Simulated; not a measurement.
A starting guess for C:

```xyz
12
Lattice="3.7030 0.0000 0.0000 0.0000 3.7030 0.0000 0.0000 0.0000 4.2727" Properties=species:S:1:pos:R:3 pbc="T T T"
C      3.3919     0.3112     1.0682
C      1.5403     1.5403     0.0000
C      0.3112     3.3919     3.2045
C      2.1627     2.1627     2.1364
C      1.4064     3.0591     4.2599
C      2.4954     3.2579     3.1917
C      2.2966     0.6439     2.1235
C      1.2076     0.4451     1.0554
C      3.2579     2.4954     1.0810
C      0.6439     2.2966     2.1492
C      0.4451     1.2076     3.2174
C      3.0591     1.4064     0.0128
```

Task: What pressure and largest force component does the unnamed program at the r²SCAN level (PAW) find here?

Result: 63.0 GPa and 3.04 eV/Å.

Task: Cell and atoms are relaxed under the start's symmetry. What changes?

Result: The volume grows by 14.9 % and the energy changes by -275 meV/atom; space group P4_32_12. Structure at the end of this first relaxation, on a coarse k-mesh:
```xyz
12
Lattice="3.7957 0.0000 0.0000 0.0000 3.7957 0.0000 0.0000 0.0000 4.6723" Properties=species:S:1:pos:R:3 pbc="T T T"
C      3.5070     0.2887     1.1681
C      1.6092     1.6092     0.0000
C      0.2887     3.5070     3.5042
C      2.1866     2.1866     2.3362
C      1.4380     3.1615     4.5152
C      2.5321     3.3359     3.3471
C      2.3577     0.6342     2.1790
C      1.2637     0.4599     1.0110
C      3.3359     2.5321     1.3252
C      0.6342     2.3577     2.4933
C      0.4599     1.2637     3.6614
C      3.1615     1.4380     0.1571
```

The start of the workflow was typed in or built on a structure type; neither database checked (COD, Materials Project) lists it. It is not the phase usual at ambient conditions (space group No. 194, 227). The cell was relaxed with r²SCAN under the symmetry of its start; its stability against distortions is not shown here.

Potentials: the earlier of the program's two PAW sets. The files were generated under PBE; for other functionals the program regenerates the frozen cores, and for LDA and PBEsol the local potential too.
